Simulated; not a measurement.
# Is this Al6Fe stable against decomposition?

Computed with an electronic-structure code, DFT PBE, scalar-relativistic, plane waves, PAW. Settings: cutoff 420 eV, Γ-centred meshes spaced at most about 0.3 Å⁻¹, and about 0.25 Å⁻¹ or finer for metals (2π included), Gaussian smearing. Spin is collinear in cells that carry moments; the others ran without spin or lost their moments.

Energies over the elements count from the elements' standard structures at the same level, with no fitted energy shifts.

Temperature and zero-point effects are left out. Another magnetic order may lie lower.

The competitors are the elements and 6 reference phases of this chemical system (from databases or known types: Al13Fe4, Al3Fe, AlFe, AlFe2, AlFe3, AlFe4), relaxed at the same level; other known phases may be missing.

The candidate was reached from: Zn6Mo type (Fm-3m).

```yaml
crystal:
  lattice:
    - [0.00000, 3.87239, 3.87239]
    - [3.87239, 0.00000, 3.87239]
    - [3.87239, 3.87239, 0.00000]
  atoms:
    - { symbol: Al, position: [0.50000, 0.50000, 0.00000] }
    - { symbol: Al, position: [0.50000, 0.00000, 0.50000] }
    - { symbol: Al, position: [0.00000, 0.00000, 0.50000] }
    - { symbol: Al, position: [0.00000, 0.50000, 0.00000] }
    - { symbol: Al, position: [0.00000, 0.50000, 0.50000] }
    - { symbol: Al, position: [0.50000, 0.00000, 0.00000] }
    - { symbol: Fe, position: [0.00000, 0.00000, 0.00000] }
```

The lowest competing mixture at this composition:

```
  phase    space group             source  share of atoms  ΔE_f (eV/atom)
     Al              -            element          0.3929           0.000
Al13Fe4  C2/m (No. 12)  Materials Project          0.6071          -0.322
```

Task: What are the hull's energy here, the candidate's formation energy and its margin?

Result: The hull lies at -0.195 eV/atom, the weighted sum of the last column. The candidate has 0.050 eV/atom, which is 0.24 eV/atom above it (0.25 eV/atom from unrounded values). The candidate matches no cell in the subsets of the Crystallography Open Database and the Materials Project at hand. The margin is far too high for a likely synthesis. It carries parallel moments up to 2.2 μB.
